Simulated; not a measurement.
The relaxed structure here is a generated cell of Ta: the first start was made by placing the elements on the sites of a structure type, and the end was not matched to a known phase here, so it may be hypothetical. Known forms of Ta include space group No. 229.

The end point of a relaxation of Ta. Space group Pa-3 (No. 205). The numbers are results of r2SCAN (plane waves to 500 eV, PAW, scalar-relativistic), not measurements.

```cif
data_Ta8
_chemical_formula_sum 'Ta8'
_space_group_name_H-M_alt 'P 1'
_space_group_IT_number 1
_cell_length_a 5.31182
_cell_length_b 5.31182
_cell_length_c 5.31182
_cell_angle_alpha 90.000
_cell_angle_beta 90.000
_cell_angle_gamma 90.000
loop_
_space_group_symop_operation_xyz
  'x, y, z'
loop_
_atom_site_label
_atom_site_type_symbol
_atom_site_fract_x
_atom_site_fract_y
_atom_site_fract_z
_atom_site_occupancy
Ta1 Ta 0.14655 0.14655 0.14655 1
Ta2 Ta 0.64655 0.35345 0.85345 1
Ta3 Ta 0.85345 0.64655 0.35345 1
Ta4 Ta 0.35345 0.85345 0.64655 1
Ta5 Ta 0.85345 0.85345 0.85345 1
Ta6 Ta 0.35345 0.64655 0.14655 1
Ta7 Ta 0.14655 0.35345 0.64655 1
Ta8 Ta 0.64655 0.14655 0.35345 1
```

| Item | Result |
|---|---|
| Volume per atom | 18.73 Å³ |
| Band gap | zero (metallic) |
| Density of states at the Fermi level | about 1.3 states/eV/atom (0.05 eV Fermi–Dirac broadening, 9×9×9 k-mesh) |
| Shortest distances | Ta–Ta 2.70 Å |
| k-mesh | 9×9×9 |

Band energies at high-symmetry points (eV from the Fermi level; labels of this space group; no spin-orbit coupling), from −5 eV up to 1.2 eV:

```json
[
 {"point": "Γ", "energies": "-3.97 -3.97 -3.97 -2.81 -2.81 -2.81 -2.54 -2.54 -2.54 -2.12 -2.12 -2.12 -1.34 -1.34 -0.80 -0.62 -0.62 -0.62 -0.05 0.13 0.13 0.13 1.12 1.12"},
 {"point": "X", "energies": "-4.38 -4.38 -3.13 -3.13 -3.01 -3.01 -2.04 -2.04 -1.97 -1.97 -1.68 -1.68 -1.18 -1.18 -0.14 -0.14 -0.09 -0.09 0.04 0.04 0.87 0.87"},
 {"point": "M", "energies": "-3.57 -3.57 -3.57 -3.57 -2.49 -2.49 -2.49 -2.49 -1.03 -1.03 -1.03 -1.03 -0.37 -0.37 -0.37 -0.37 0.52 0.52 0.52 0.52"},
 {"point": "R", "energies": "-4.44 -4.44 -4.44 -4.44 -3.62 -3.62 -3.62 -3.62 -3.06 -3.06 -3.06 -3.06 -1.19 -1.19 -1.19 -1.19 -0.85 -0.85 -0.85 -0.85 -0.29 -0.29 -0.29 -0.29"},
 {"point": "X1", "energies": "-4.38 -4.38 -3.13 -3.13 -3.01 -3.01 -2.04 -2.04 -1.97 -1.97 -1.68 -1.68 -1.18 -1.18 -0.14 -0.14 -0.09 -0.09 0.04 0.04 0.87 0.87"}
]
```

No spin polarisation in the result.

The run could not lose the symmetry of its start: the end is stationary, and may be a saddle point rather than a minimum.
